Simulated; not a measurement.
**V2O3, first-principles data**

V$_{2}$O$_{3}$:
```xyz
10
Lattice="2.4261 1.4007 4.7710 -2.4261 1.4007 4.7710 0.0000 -2.8014 4.7710" Properties=species:S:1:pos:R:3 pbc="T T T"
O     -0.8522    -1.4007     5.9637
O      1.6391    -0.0377     5.9637
O     -0.7869     1.4384     5.9637
O      0.8522     1.4007     8.3492
O     -1.6391     0.0377     8.3492
O      0.7869    -1.4384     8.3492
V      0.0000     0.0000    12.0283
V      0.0000     0.0000     9.4412
V      0.0000     0.0000     2.2847
V      0.0000     0.0000     4.8718
```
The run is spin-polarised; directions of the spins, atom by atom: 0 0 0 0 0 0 ↑ ↑ ↑ ↑.

Space group R-3c (No. 167), corundum; conventional cell a = 4.8522 Å, b = 4.8522 Å, c = 14.3130 Å, α = 90.00°, β = 90.00°, γ = 120.00°.

Method: the unnamed program at the PBE level (PAW). Geometry: relaxed at this level of theory. Other levels are named where they apply.

**Cell and energy**

```json
{
 "volume_per_atom": "9.73 Å³",
 "density": "5.12 g/cm³",
 "Formation energy from the elements (no fitted shifts)": "-2.25 eV/atom"
}
```

**Electronic structure**

```json
{
  "electronic_character": "metallic (no gap)",
  "Density of states at the Fermi level": "0.17 states/eV per atom (mean over ±0.08 eV)"
}
```

**Magnetism**

```json
{
  "magnetic_order": "ferromagnetic",
  "net_moment": "0.45 μB per atom"
}
```

**Mechanics**

```json
{
 "Bulk modulus (Birch–Murnaghan fit)": "225 GPa",
 "Pressure derivative B′": "4.5",
 "Elastic constants (relaxed ions, GPa)": "C11 = 319, C12 = 140, C13 = 179, C14 = -19.1, C33 = 383, C44 = 143",
 "mechanical_stability": "stable (all eigenvalues of C positive)",
 "hill_bulk_and_shear_moduli": "222 and 105 GPa",
 "Young's modulus": "273 GPa",
 "Poisson's ratio": "0.29",
 "debye_temperature_from_the_elastic_constants": "707 K"
}
```

**Charges**

```json
{
  "bader_charges": "O -1.20, V +1.80 e"
}
```

The PBE relaxation kept the symmetry of its start. Magnetic state: ferromagnetic, chosen from 5 collinear starts compared on coarse meshes (ties went to the first, and starts can fall back to one state), not a proven ground state. No Hubbard U is applied. The compound may be a true metal, but semilocal functionals without U, or a wrong spin order, can also close a gap. As this level gives no gap, shear constants depend on the k-mesh and smearing (Fermi–Dirac, 0.1 eV here). On the denser mesh and wider smearing of the elastic run this cell carries a stress of 0.5 GPa. The references are the lowest solids computed at this level, not always the standard phases (solids in place of the gases).

Potentials: the later of the program's two PAW sets.
